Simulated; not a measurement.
Data:

ScMo₃C:
```
CELL_PARAMETERS angstrom
      4.22663     0.00000     0.00000
      0.00000     4.22663     0.00000
      0.00000     0.00000     4.22663
ATOMIC_POSITIONS crystal
  Sc 0.00000 0.00000 0.00000
  Mo 0.00000 0.50000 0.50000
  Mo 0.50000 0.00000 0.50000
  Mo 0.50000 0.50000 0.00000
  C  0.50000 0.50000 0.50000
```

This is the PBE-relaxed structure.

All from plane-wave PAW PBE, unless another level is named. Estimate the electronic character.

metallic (no gap).

And the formation energy from the elements (no fitted shifts)?

0.041 eV/atom.

Next, the density of states at the Fermi level?

0.79 states/eV per atom (mean over ±0.08 eV).

Space group Pm-3m (anti-perovskite). The start of the workflow was typed in or built on a structure type; neither database checked (COD, Materials Project) lists it. Whether it is the stable phase at ambient conditions was not checked. The cell was relaxed with PBE under the symmetry of its start; its stability against distortions is not shown here. No spin polarisation was allowed. The references are the lowest solids computed at this level, not always the standard phases. Scalar-relativistic: spin–orbit coupling is off unless named, which matters more the heavier the elements.

Potentials: the earlier of the program's two PAW sets.
